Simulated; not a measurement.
HfO₂ (rutile, P4_2/mnm) at seven volumes, LDA in a plane-wave PAW code, shape and atoms relaxed at each. One row is withheld.

| V (Å³/atom) | P (GPa) | gap on the k-mesh (eV) |
|---|---|---|
| 11.081 | 26.93 | 4.23 |
| 11.446 | ? | ? |
| 11.812 | 7.60 | 3.98 |
| 12.177 | -0.01 | 3.88 |
| 12.542 | -6.45 | 3.79 |
| 12.908 | -11.90 | 3.72 |
| 13.273 | -16.45 | 3.66 |

Problem. Fit the shown pressures and predict the withheld one.

Solution. P = (3/2)B₀(x^(7/2) − x^(5/2))[1 + (3/4)(B′ − 4)(x − 1)] with x = (V₀/V)^(2/3). Least squares on the six rows gives V₀ = 12.177 Å³/atom, B₀ = 232 GPa, B′ = 4.44. At V = 11.446, x = 1.0421 and P = 16.48 GPa. The run itself gave 16.49 GPa.

Problem. Do the same for the gap.

Solution. A parabola in y = ln(V/V₀) gives E_g = 3.88 + (-3.1)y + (7)y² eV; at y = -0.0619 that is 4.10 eV. The run gave 4.09 eV.

The first step of the workflow began from a Materials Project structure, measured or hypothetical; the Crystallography Open Database copy checked does not list it. It is not the phase usual at ambient conditions (monoclinic, space group No. 14). Symmetry was held in the LDA relaxation; of distortions, only those at the zone centre were tested. The run is not spin-polarised. Spin–orbit coupling is left out wherever it is not named.

Potentials: the later of the program's two PAW sets.
